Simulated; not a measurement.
AgI:
```
CELL_PARAMETERS angstrom
      0.00000     3.28781     3.28781
      3.28781     0.00000     3.28781
      3.28781     3.28781     0.00000
ATOMIC_POSITIONS crystal
  Ag 0.00000 0.00000 0.00000
  I  0.25000 0.25000 0.25000
```

Cartesian axes are those of the cell as given.

Problem. Give the high-frequency dielectric tensor and the Born effective charge tensors of the independent atoms from DFPT, DFT-r²SCAN with PAW potentials.

Solution. 
ε∞:
```
4.64  0.00  0.00
0.00  4.64  0.00
0.00  0.00  4.64
```
Z* of atom 1 (Ag), rows: field, columns: displacement, in e:
```
1.23  0.00  0.00
0.00  1.23  0.00
0.00  0.00  1.23
```
Z* of atom 2 (I), rows: field, columns: displacement, in e:
```
-1.23   0.00   0.00
 0.00  -1.23   0.00
 0.00   0.00  -1.23
```

Static charges for comparison (Bader): Ag1 +0.35, I2 -0.35 e. Born charges measure polarisation by displacement and can exceed these by far.

Space group F-43m (zinc blende). The cell was relaxed with r²SCAN under the symmetry of its start. No spin polarisation was allowed. Spin–orbit coupling is left out wherever it is not named.

Potentials: the earlier of the program's two PAW sets.
